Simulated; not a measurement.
## Is this FePt₄ stable against decomposition?

All numbers below come from DFT PBE, scalar-relativistic, plane waves, PAW. All cells share a 420 eV cutoff and Γ-centred k meshes spaced at most about 0.3 Å⁻¹ (about 0.25 or finer for metals, 2π included). Spin is collinear.

Formation energies are uncorrected and refer to the elements' standard structures at the same level.

These are static total energies at zero pressure. Spin–orbit coupling, which can matter for Pt, is left out. Another magnetic order may lie lower.

The competitors are the elements and 4 reference phases of this chemical system (from databases or known types: Fe2Pt, Fe3Pt, FePt, FePt3), relaxed at the same level; other known phases may be missing.

The candidate was reached from: Fe and Pt ordered on bcc sites.

```cif
data_structure
_symmetry_space_group_name_H-M 'R-3m:H'
_symmetry_Int_Tables_number 166
_cell_length_a 4.4219
_cell_length_b 4.4219
_cell_length_c 13.5575
_cell_angle_alpha 90.000
_cell_angle_beta 90.000
_cell_angle_gamma 120.000
_cell_volume 229.57
loop_
_atom_site_label
_atom_site_type_symbol
_atom_site_symmetry_multiplicity
_atom_site_Wyckoff_symbol
_atom_site_fract_x
_atom_site_fract_y
_atom_site_fract_z
_atom_site_occupancy
Fe1 Fe 3 a 0.00000 0.00000 0.00000 1
Pt1 Pt 6 c 0.66667 0.33333 0.93745 1
Pt2 Pt 6 c 0.00000 0.00000 0.80543 1
```

**Question.** Is it stable, and against what?

**Answer.** Not stable. Its formation energy is 0.012 eV/atom. The lowest competing mixture at this composition is this:

| phase | space group | source | share of atoms | ΔE_f (eV/atom) |
| --- | --- | --- | --- | --- |
| Pt | - | element | 0.2000 | 0.000 |
| FePt3 | Pm-3m (No. 221) | COD | 0.8000 | -0.194 |

The mixture lies at -0.155 eV/atom, and the candidate lies 167 meV/atom above it. The candidate matches no cell in the subsets of the Crystallography Open Database and the Materials Project at hand. It is metastable at best. Whether it is a true minimum wasn't tested by phonons. It carries parallel moments up to 3.2 μB.
